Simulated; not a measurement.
AlBiO3 (space group R3c)

```
CELL_PARAMETERS angstrom
      2.68147     1.54815     4.42060
     -2.68147     1.54815     4.42060
      0.00000    -3.09629     4.42060
ATOMIC_POSITIONS crystal
  Al 0.27875 0.27875 0.27875
  Al 0.77875 0.77875 0.77875
  Bi 0.00644 0.00644 0.00644
  Bi 0.50644 0.50644 0.50644
  O  0.55002 0.07989 0.98842
  O  0.98842 0.55002 0.07989
  O  0.07989 0.98842 0.55002
  O  0.48842 0.57989 0.05002
  O  0.57989 0.05002 0.48842
  O  0.05002 0.48842 0.57989
```

This relaxed cell (volume V₀) is scaled evenly in all directions, its shape held. The atoms relax within the cell's symmetry.

Computed with PBEsol (plane waves to 420 eV, PAW, scalar-relativistic). k mesh 8×8×8 (Γ-centred), Fermi-Dirac smearing 0.05 eV. E stands for the smeared free energy. Stress and pressure are positive under compression. With the shape held, the modulus is that of even scaling; a crystal free to change shape is softer. AlBiO3 was relaxed with its symmetry unable to fall. Spin-orbit coupling is left out, though Bi is heavy. This structure of AlBiO3 comes from the Materials Project and wasn't matched to a measured cell, so whether it has been observed is unchecked. The zero of ΔE is the relaxed starting cell.

```
V (Å³/atom)  ΔE (meV/atom)
-----------  -------------
9.910                 61.0
10.130                37.4
10.350                20.1
10.570                 8.6
10.791                 2.1
11.011                 0.0
11.231                 1.9
11.451            withheld
11.671                15.5
11.892                26.3
12.112                39.2
```

Fit a third-order Birch-Murnaghan form (E₀, V₀, B₀, B₀′ free) to the given rows and predict ΔE at V = 11.451.

Least squares on the 10 given rows: ΔE = E₀ + (9V₀B₀/16)·y²·[2 + (B₀′ − 4)y], y = (V₀/V)^(2/3) − 1, with V₀ = 11.011 Å³/atom, B₀ = 140.7 GPa (160.2 GPa = 1 eV/Å³; the term in eV is multiplied by 1000), B₀′ = 5.60, E₀ = 0.10 meV/atom; root-mean-square residual 0.08 meV/atom. At 11.451 the fit gives 7.2 meV/atom; the calculation gives 7.2 meV/atom, the same to the digits shown. For the pressure the fit gives -4.9 GPa against the computed -5.0 GPa.

(Under strain, the slope of the energy per volume gives the stress and its curvature an elastic modulus.)
